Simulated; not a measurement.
**How fast do states decay in the gap?**

For a tunnel junction or a leaky gate film, the slowest evanescent state at the electrodes' Fermi level sets the resistance.

α-quartz SiO2 serves as the reference. The Fermi level is put at mid-gap. Of the planes computed for each crystal, the one with the slowest decay is listed. Wanted: the thickness for 6 decades of attenuation, and how many decades a 1.5 nm film gains over the reference.

### Data

Methods, by column (unnamed code with an older set of its potentials): plane, in the cell as filed, gap, decay constant k, slowest state: r²SCAN, complex band structure, on cells taken as filed or relaxed beforehand.

Definitions used: decades per nm = 2k × 10 Å/ln 10 = 8.686 k; thickness = 6/(decades per nm); extra decades of a 1.5 nm film = 1.5 × (row − reference).

```csv
crystal,"plane, in the cell as filed",gap on the mesh (eV),k at mid-gap (1/Å),planes computed,slowest state,decades per nm,thickness (nm),decades beyond the reference
"SrNiF6 (R-3m, hR8)",(100),2.06,0.414,3,at Γ,3.596,1.67,−1.1
"α-quartz SiO2, reference",(111),6.61,0.496,2,at Γ,4.308,1.39,0.0
"Na2NiO2 (Cmc2₁, oS20)",(110),1.33,0.329,3,off Γ,2.858,2.10,−2.2
"K2Ni3S4 (Fddd, oF72)",(001),1.03,0.320,1,at Γ,2.780,2.16,−2.3
```

Not checked to be the ambient phase: SrNiF6 (R-3m, hR8); Na2NiO2 (Cmc2₁, oS20); K2Ni3S4 (Fddd, oF72). Run without spin polarisation: SrNiF6 (R-3m, hR8), Na2NiO2 (Cmc2₁, oS20), K2Ni3S4 (Fddd, oF72). Cells under pressure at the level used (negative: too large): Na2NiO2 (Cmc2₁, oS20) −5 GPa. Spin–orbit coupling is left out unless named; no shift is given for SrNiF6 (R-3m, hR8).

### Worked example

The steps for K2Ni3S4 (Fddd, oF72):

- decades per nm: 8.686 × 0.320 = 2.780
- thickness: 6/2.780 = 2.16 nm
- decades beyond the reference: 1.5 × (2.780 − 4.308) = −2.3

### Result

By decades per nm (highest first): α-quartz SiO2 (4.308 ± 0.26), SrNiF6 (R-3m, hR8) (3.596 ± 0.22), Na2NiO2 (Cmc2₁, oS20) (2.858 ± 0.17) ≈ K2Ni3S4 (Fddd, oF72) (2.780 ± 0.17). The ± follows from allowances picked for this note (decay constant k 6 %), carried to first order and added in quadrature; ≈ joins neighbours closer than their two ± added in quadrature. 0 of the 3 others clearly beat the reference on this figure.

### Caveats

The gaps are the functional's own, as a rule smaller than measured ones, and k shrinks with them; planes not computed could decay more slowly; interface matching and symmetry filtering by the electrodes are not included. Where several phases of a formula are at hand, those over 0.1 eV/atom above the lowest were not drawn (by r²SCAN where it compared them, else by the largest value; a layered or molecular lowest phase counts only with a dispersion term); other phases could lie lower still. Crystals of Pb, Bi, Tl or Hg, those whose gap spin–orbit coupling moves by over 0.3 eV, and those of Te, I or Sb with no such test at hand were not drawn. The rows are a sample and no shortlist: familiar crystals first, some related and some not, whatever their agreement with measurement; tables with many equal figures were not kept. Limits of the draw: gap over 1 eV, no layered crystals, primitive or conventional cells alone; no unfamiliar magnets, and cubic perovskites only if shown or known to be stable. As a rule kept out of such tables: 4f compounds, open-shell compounds run without a Hubbard term, cells found unstable in the tests at hand, cells close to a higher symmetry, and runs set to a pressure or over 12 % in volume from the crystal's fullest run.
